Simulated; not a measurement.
An input:

Input:
```yaml
crystal:
  lattice:
    - [-1.5382380688, 1.5382380688, 7.1406485634]
    - [1.5382380688, -1.5382380688, 7.1406485634]
    - [1.5382380688, 1.5382380688, -7.1406485634]
  atoms:
    - { symbol: Al, position: [0.0, 0.0, 0.0] }
    - { symbol: Al, position: [0.8060968417, 0.8060968417, 0.0] }
    - { symbol: Al, position: [0.1939031583, 0.1939031583, 0.0] }
    - { symbol: Ru, position: [0.6058094952, 0.6058094952, 0.0] }
    - { symbol: Ru, position: [0.3941905048, 0.3941905048, 0.0] }
kpoints:
  mp_grid: { grid: [19, 19, 19] }
  band_path:
    path:
      - [[0.0, 0.0, 0.0], [0.0, 0.0, 0.5], [0.25, 0.25, 0.25], [0.0, 0.5, 0.0], [0.0, 0.0, 0.0], [0.5, 0.5, -0.5], [0.2616014374, 0.7383985626, -0.2616014374]]  # Γ-X-P-N-Γ-M-S
      - [[-0.2616014374, 0.2616014374, 0.2616014374], [0.0, 0.0, 0.0]]  # S_0-Γ
      - [[0.0, 0.0, 0.5], [-0.0232028748, 0.0232028748, 0.5]]  # X-R
      - [[0.5, 0.5, -0.0232028748], [0.5, 0.5, -0.5]]  # G-M
    npoints: 12
hamiltonian:
  xc: r2scan
  pseudopotentials: { kind: paw }
scf:
  n_extra_bands: 10
  convergence: { dr2_threshold: 0.0000000001 }
  occupations: { method: gaussian, width: 0.1 }
checkpoint: { write: metal.run }
output:
  forces: true
  stress: true
  eigenvalues: true
  cutoff_correction: 700 eV
  dos:
    e_range: [-15.0, 12.0]
    de: 0.05
    nscf_kmesh: { grid: [28, 28, 28] }
    projected: { site_lists: { cell: [Al, Ru] } }
```

### Question
How many symmetry operations and irreducible k-points will the run report?

### Answer
16 operations, 550 of 6859 k-points.

### Question
With a cutoff of 500 eV, how many plane waves at Γ?

### Answer
1735.

It took about 9 core-minutes (a rough figure) on shared server cores.

Space group I4/mmm. The workflow started from a Materials Project entry (that database holds measured and hypothetical structures alike); the Crystallography Open Database copy checked does not list it. Whether it is the stable phase at ambient conditions was not checked. The r²SCAN relaxation kept the symmetry of its start; its stability against distortions is not shown here. The run is not spin-polarised.

Potentials: the later of the program's two PAW sets.

The program is a plane-wave DFT code.
